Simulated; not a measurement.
# Screening candidate structures of Sr2Pb3WC2

Theory: DFT PBE, scalar-relativistic, plane waves, PAW. Each cell gets a short relaxation within its symmetry: 420 eV, a coarse mesh through Γ, smearing of 0.2 eV, at most 16 steps to 0.08 eV/Å and 0.8 GPa. No spin polarisation. Energies are free energies per atom, good to about 0.1 eV/atom between metallic cells, end volumes are rough, and groups of ends are read at 0.1 Å.

The candidates are structure types from databases with the species swapped and random cells on Wyckoff sites, with guessed sizes.

```
 #                 made from                             sites  V start (Å³/atom)
 1      random sites (P-6m2)  Sr 2g; Pb 2h, 1f; W 1a; C 1c, 1d               29.9
 2     random sites (P4/mmm)  Sr 2f; Pb 1a, 1d, 1b; W 1c; C 2g               26.1
 3     random sites (P6/mmm)          Sr 2e; Pb 3f; W 1b; C 2d               30.2
 4     random sites (P6/mmm)      Sr 2c; Pb 2e, 1b; W 1a; C 2d               25.6
 5     random sites (P4/mmm)  Sr 1a, 1d; Pb 2f, 1c; W 1b; C 2e               24.2
 6     random sites (P6/mmm)          Sr 2d; Pb 3f; W 1a; C 2e               25.5
 7     random sites (I4/mmm)      Sr 4c; Pb 4d, 2b; W 2a; C 4e               30.4
 8      random sites (P-62m)          Sr 2d; Pb 3f; W 1a; C 2e               27.5
 9     random sites (P6/mmm)      Sr 2c; Pb 2d, 1b; W 1a; C 2e               25.6
10     random sites (P4/mmm)  Sr 2f; Pb 2h, 1a; W 1b; C 1d, 1c               28.2
11     random sites (P4/mmm)      Sr 2g; Pb 1c, 2f; W 1d; C 2h               30.2
12      random sites (P-62m)          Sr 2e; Pb 3g; W 1a; C 2d               28.9
13      random sites (I-4m2)      Sr 4e; Pb 4f, 2d; W 2b; C 4f               26.6
14      random sites (P-3m1)      Sr 2d; Pb 2d, 1a; W 1b; C 2d               29.7
15     random sites (P6/mmm)      Sr 2d; Pb 2c, 1b; W 1a; C 2e               26.8
16       random sites (Pmmm)  Sr 1h, 1c; Pb 2o, 1g; W 1d; C 2r               27.4
17     random sites (P6/mmm)          Sr 2e; Pb 3f; W 1b; C 2c               29.2
18       random sites (P6mm)  Sr 2b; Pb 2b, 1a; W 1a; C 1a, 1a               30.0
19  In3CuAs2Se2 cell (P-4m2)      Sr 2g; Pb 2f, 1d; W 1a; C 2g               27.7
20       random sites (P4mm)  Sr 2c; Pb 2c, 1a; W 1a; C 1a, 1b               27.8
21       random sites (P4mm)      Sr 2c; Pb 2c, 1b; W 1b; C 2c               28.8
```

Question: Rank the ends, and say which starts fall together.

Answer: The lowest end has space group P-62m (No. 189) and 27.6 Å³/atom; only candidate 8 reaches it. The lowest start before relaxing, candidate 6, ends close behind. 1 other end lies within 0.1 eV/atom of it, so the top isn't resolved yet.

```tsv
#	E start (eV/atom)	E end (eV/atom)	end group	V end (Å³/atom)	finished	same end as
8	1.91	0.00	P-62m	27.6	yes	-
6	0.41	0.04	P6/mmm	25.8	yes	-
18	0.77	0.21	P6mm	26.0	stopped early	-
1	1.82	0.24	P-6m2	24.1	yes	-
20	0.85	0.24	P4mm	29.1	yes	-
14	1.52	0.43	P-3m1	22.6	stopped early	-
16	2.44	0.63	Pmmm	31.9	yes	-
9	1.73	0.65	P6/mmm	29.9	yes	-
15	0.94	0.76	P6/mmm	30.5	yes	-
19	2.14	0.87	P-4m2	26.6	yes	-
21	2.71	0.92	P4mm	28.8	yes	-
7	1.41	1.00	I4/mmm	30.4	yes	-
11	1.65	1.00	P4/mmm	35.2	yes	-
13	2.53	1.10	I-4m2	27.9	stopped early	-
5	1.53	1.41	P4/mmm	26.3	yes	-
12	6.34	1.59	P-62m	52.3	yes	-
4	2.46	1.70	P6/mmm	33.6	yes	-
2	3.93	1.77	P4/mmm	41.8	yes	-
10	2.32	1.78	P4/mmm	39.4	yes	-
17	5.01	1.81	P6/mmm	58.6	yes	-
3	2.31	1.96	P6/mmm	36.7	yes	-
```

Energies count from the lowest end; groups are read at 0.1 Å. Cells stopped early, at the step cap or the time limit, are upper bounds. Ends are matched loosely, so a merged end can be a slightly distorted copy, and ends listed apart can be strained forms of one structure.

Spin–orbit coupling, which can matter for Pb and W, is left out. A magnetic state wasn't ruled out in cells without spin, among them P-62m, P6/mmm. The runs shown took about 28 CPU minutes on Intel(R) Xeon(R) 6975P-C (Granite Rapids), a shared host. Some structure types and database cells were kept out of the candidates from the start, so a known form may be missing.
